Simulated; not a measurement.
With PBEsol in a plane-wave PAW code, AlPt in the rock salt structure (Fm-3m) relaxes to a = 5.081 Å. Pt has 6 nearest neighbours from 2.54 Å (octahedral); Al has 6 nearest neighbours from 2.54 Å (octahedral). Against the elements it lies at -0.56 eV/atom, with no fitted shifts.

Electronic character: metallic (no gap). Gap from PBEsol with spin–orbit coupling: none (metallic).

The bulk modulus is 148 GPa. The relaxed-ion elastic constants in GPa are C11 = 289, C12 = 77.7, C44 = 1.0. The highest mode at Γ lies at 6.68 THz.

The start of the workflow was typed in or built on a structure type; neither database checked (COD, Materials Project) lists it. Its standing as an ambient phase is unchecked. The cell was relaxed with PBEsol under the symmetry of its start; of distortions, only those at the zone centre were tested. No spin polarisation was allowed. As this level gives no gap, shear constants depend on the k-mesh and smearing (Fermi–Dirac, 0.1 eV here). As this level gives no gap, phonon frequencies hold no LO–TO term and depend on the k-mesh and smearing (Fermi–Dirac, 0.1 eV here). The references are the lowest solids computed at this level, not always the standard phases. Spin–orbit coupling is left out wherever it is not named.

Potentials: the earlier of the program's two PAW sets. The files were generated under PBE; for other functionals the program regenerates the frozen cores, and for LDA and PBEsol the local potential too.
